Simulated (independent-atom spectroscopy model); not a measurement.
**Angle-resolved photoemission from 1.8 nm TiN on GaN**

Simulated: angle-resolved photoelectron peak ratio of a uniform film on a substrate, with effective attenuation lengths from TPP-2M inelastic mean free paths (nominal band gaps) corrected for elastic scattering by the single-scattering albedo, Dirac-Hartree-Slater cross sections, magic-angle geometry in the dipole approximation. Angles are from the surface normal. Film TiN (5.08 g/cm³) on GaN (6.15 g/cm³), photon energy 5414.7 eV, peaks Ti 1s (film) and Ga 2s (substrate).

Attenuation lengths: 0.826 nm for the film peak in the film, 5.56 nm for the substrate peak in the film and 5.36 nm in the substrate.

The ratio is R = R∞·[1 − exp(−d/(L_f cos θ))]/exp(−d/(L_s cos θ)), with L_f and L_s the first two lengths and R∞ = 0.9318 the ratio of the bulk signals, which holds the third.

```
emission angle (°)  film/substrate ratio
                 0                  1.14
                10                  1.15
                20                  1.19
                30                  1.24
                40                  1.34
                45                  1.41
                50                  1.49
                55                  1.60
```
